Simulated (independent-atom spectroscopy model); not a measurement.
**Zr₂TlC: X-ray fluorescence**

Material: Zr₂TlC, density 8.927 g/cm³ (from a DFT-relaxed cell). Calculated with the Sherman equation for a thick sample under monochromatic light: primary fluorescence only, ideal detector. Only a fixed set of main lines is modelled (Kα, Kβ; from Sc Lℓ, Lη, Lα, Lβ1-4,6,15, Lγ1-3; from Gd Mα and Mβ, which are rough), and Siegbahn partners within 80 eV are merged at their weighted mean. Lines under 1 keV or 0.3 % are left out.

Conditions: 59.54 keV photons, incidence 60°, take-off 40° from the surface.

```
energy (keV)  assignment  relative intensity  depth (μm)
       2.042    Zr Lα1,2                0.54        0.74
       2.270    Tl Mα1,2                0.44        0.48
       8.953       Tl Lℓ                 1.7         5.4
      10.172      Tl Lα2                 4.6         7.4
      10.268      Tl Lα1                41.3         7.6
      10.994       Tl Lη                0.80         9.0
      11.812      Tl Lβ6                0.83          11
      11.931      Tl Lβ4                 7.3          11
      12.213      Tl Lβ1                38.2          12
      12.269   Tl Lβ2,15                13.6          12
      12.390      Tl Lβ3                 8.9          12
      14.291      Tl Lγ1                 6.1         9.1
      14.625      Tl Lγ2                 1.6         9.7
      14.738      Tl Lγ3                 1.6         7.6
      15.691      Zr Kα2                51.6         7.8
      15.775      Zr Kα1               100.0         7.9
      17.662    Zr Kβ1,3                32.8          10
      17.969      Zr Kβ2                 4.9          11
```

The depth is the 1/e sampling depth of each line in this geometry.

No peak is listed for C: its lines are not excited, lie outside the range or fall under the cut.
